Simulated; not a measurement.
A geometry of Cd(HO)2 away from equilibrium: step 2 of the relaxation of a relaxed Cd(HO)2 cell with every coordinate shifted by Gaussian noise of σ = 0.3 Å. These are PBE (plane waves to 420 eV, PAW, scalar-relativistic) values and carry that method's errors. Γ-centred k-mesh 7×7×5 on the run's cell (coarser than for final values), Fermi–Dirac smearing 0.05 eV. The plane waves were selected for a different cell earlier on the path.

```
Cd(HO)2
1.0
    3.54853     0.00481     0.04611
   -1.77010     3.08471    -0.01056
    0.06224     0.01947     4.63525
Cd H O
1 2 2
Direct
  0.02094   0.99583   0.98302
  0.74957   0.36530   0.53770
  0.36163   0.68542   0.46428
  0.69930   0.34983   0.76074
  0.29066   0.62638   0.24948
```

### Question
What forces act on the atoms (eV/Å)?

### Answer
```json
[
 {"atom": "Cd1", "Fx": "-0.17", "Fy": "0.04", "Fz": "0.50"},
 {"atom": "H2", "Fx": "-0.30", "Fy": "-0.04", "Fz": "2.21"},
 {"atom": "H3", "Fx": "-0.27", "Fy": "-0.46", "Fz": "-2.13"},
 {"atom": "O4", "Fx": "0.34", "Fy": "-0.15", "Fz": "-2.29"},
 {"atom": "O5", "Fx": "0.40", "Fy": "0.62", "Fz": "1.71"}
]
```

The path ends in P-3m1 (No. 164). No spin polarisation in the result.

The cell that was disturbed is our relaxation of an entry of Materials Project.
